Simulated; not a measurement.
Hf₂C: forces and stress of a distorted cell

This is generated Hf₂C built from the CdI2 structure and then distorted, one atom being moved towards a neighbour.

Level of theory: PBE (LAPW, all electrons, scalar relativity, no spin–orbit coupling, Dirac core shells, point nuclei). Occupations are Fermi–Dirac at 0.15 eV on a coarse k-mesh, 3×3×2 (shift 0.0, 0.0, 0.5 mesh steps); the results hold for that mesh. For a metal, stress, forces and moments on so few k-points can be far from the converged ones. No spin polarisation. Holes or spare electrons on the non-metal atoms can carry spin, which this run forbids.

```
C Hf
1.0
     3.31900    0.07717    0.05778
    -1.59266    2.68274   -0.00058
     0.09436    0.05338    5.35502
C Hf
1 2
Direct
  0.90695 0.61142 0.06253
  0.23447 0.31898 0.29130
  0.55665 0.98552 0.79305
```

**Question.** Predict the output of the run.

**Answer.** 
```
atom  Fx (eV/Å)  Fy (eV/Å)  Fz (eV/Å)
  C1     -1.227      1.320     -1.182
 Hf2      0.337     -1.081     -0.324
 Hf3      0.890     -0.239      1.507
```

Stress (GPa; xx, yy, zz, yz, xz, xy; compression positive): -0.08, 11.77, -3.98, -1.76, -2.32, -7.53.

```
Pressure      : 2.57 GPa
Largest force : 2.156 eV/Å
```

**HfC, all-electron reference calculation**

Cell: HfC, its database cell sheared and its atoms displaced (from COD 1539502).

Theory: DFT, PBE, all-electron full-potential LAPW, scalar-relativistic, point nucleus in a development build. k-points 3×3×3 Γ-centred, Fermi–Dirac smearing of 0.15 eV. The mesh is coarse, so the numbers hold for this sampling and aren't converged over the zone. In metals such a mesh can move stress, forces and moments by their own size. No spin polarisation.

```
CELL_PARAMETERS angstrom
-0.00945 2.31929 2.31522
2.31405 0.08033 2.22544
2.41697 2.33243 -0.02259
ATOMIC_POSITIONS crystal
C 0.00812 0.71323 0.42962
Hf 0.50928 0.19264 0.02670
```

Forces (eV/Å): C1 (0.523, 1.853, -0.240); Hf2 (-0.523, -1.852, 0.240).

Stress tensor (GPa, compression positive):
```
 6.12 -7.75  8.09
-7.75 26.33 -3.20
 8.09 -3.20  8.23
```

The all-electron free energy E − TS (its zero hangs on the relativistic scheme and nucleus) is -411342.998 eV, the pressure is 13.56 GPa and the largest force is 1.940 eV/Å.

HfC, all-electron reference calculation

This is HfC placed on the sites of the zinc-blende structure (a generated, not necessarily known, phase), then sheared and rattled, one atom being moved towards a neighbour.

Theory: DFT, PBE, all-electron full-potential LAPW, scalar-relativistic valence, Dirac core shells, point nucleus. k-points 3×3×3 Γ-centred, Fermi–Dirac smearing of 0.15 eV. The mesh is coarse, so the numbers hold for this sampling and aren't converged over the zone. In metals such a mesh can move stress, forces and moments by their own size. Spin-restricted.

Extended XYZ with forces in eV/Å (pressure in GPa):

```xyz
2
Lattice="-2.5271 0.0087 2.5812 0.0150 2.4959 2.6050 -2.4545 2.3995 0.0814" Properties=species:S:1:pos:R:3:forces:R:3 pbc="T T T" pressure=10.75
Hf   -3.7070    4.1699    3.3740    2.4521   -3.0745   -2.8040
C    -4.7932    5.1721    4.6109   -2.4521    3.0745    2.8040
```

Stress xx yy zz yz xz xy in GPa, positive in compression: 10.61 8.32 13.32 7.88 -13.50 -10.25.
